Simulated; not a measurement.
# Heat capacity near absolute zero

A cold calorimeter or bolometer resolves small energies when its absorber holds little heat, and in an insulator that falls as (T/Θ)³.

Si serves as the reference. A cube of 1 mm edge at 1 K; all rows have a gap at this level.

Data:

Methods, by column: Debye temperature: r²SCAN, elastic tensor, Hill average; volume per atom, density: r²SCAN, relaxed cell.

Definitions used: C per volume = 1944 J/(K·mol)(T/Θ)³/(0.6022 V) = 3228 (T/Θ)³/V; thermodynamic noise = √(k_B T² C_total); relative noise = noise/noise_ref.

| crystal | Debye temperature (K) | V (Å³/atom) | density (g/cm³) | C (J/K per cm³) | noise (eV) | noise (relative) |
|---|---|---|---|---|---|---|
| 4H-SiC | 1190 | 10.33 | 3.22 | 1.854e-7 | 315.8 | 0.58 |
| Si (diamond type), reference | 659 | 20.17 | 2.31 | 5.592e-7 | 548.5 | 1.00 |
| ZrO2 (Pca2₁) | 623 | 11.39 | 5.99 | 1.172e-6 | 794.0 | 1.45 |
| NaCl (rock salt) | 328 | 22.04 | 2.20 | 4.150e-6 | 1494 | 2.7 |

Runs started from generated or typed cells of the structure named: 4H-SiC; Si; NaCl. Over 15 meV/atom above the lowest phase of their formula at hand: ZrO2 (17 meV/atom, r²SCAN). Spin–orbit coupling is left out unless named.

Worked example:

The steps for ZrO2:

C = 3228 × (1/623)³/11.39 = 1.172e-6 J/K per cm³; noise: 1 × √(1.3806×10⁻²³ × 1.172e-6 × 0.00100)/1.602×10⁻¹⁹ = 794.0 eV; relative noise: 794.0/548.5 = 1.45.

Result:

In order of relative noise, lowest first: 4H-SiC (0.58 ± 0.035), Si (1.00 ± 0.060), ZrO2 (1.45 ± 0.087), NaCl (2.7 ± 0.16). The ± follows from allowances picked for this note (Debye temperature 4 %, volume per atom 1 %), carried to first order and added in quadrature, each row's own inputs moving alone; ≈ joins neighbours closer than their two ± added in quadrature. On this figure 1 of 3 candidates do clearly better than the reference.

Pareto front for low relative noise and high density: 4H-SiC (0.58, 3.22); ZrO2 (1.45, 5.99). The reference is off the front.

Caveats:

Θ comes from averaged elastic constants. Free carriers, two-level defects, nuclear spins and metal films add heat capacity that the Debye law lacks. Where several phases of a formula are at hand, those over 0.1 eV/atom above the lowest were not drawn (by r²SCAN where it compared them, else by the largest value; a layered or molecular lowest phase counts only with a dispersion term); other phases could lie lower still. Values belong to the structures named, which need not be the stable ones; other polymorphs differ. The rows are a sample and no shortlist: familiar crystals first, some related and some not, whatever their agreement with measurement; tables with many equal figures were not kept. Limits of the draw: gap over 1 eV but for Si, Ge and GaAs, no magnets; for moduli and speeds, an anisotropy index under 2.5, no layered crystals; no unfamiliar magnets, and cubic perovskites only if shown or known to be stable. As a rule kept out of such tables: 4f compounds, open-shell compounds run without a Hubbard term, cells found unstable in the tests at hand, cells close to a higher symmetry, and runs set to a pressure or over 12 % in volume from the crystal's fullest run.
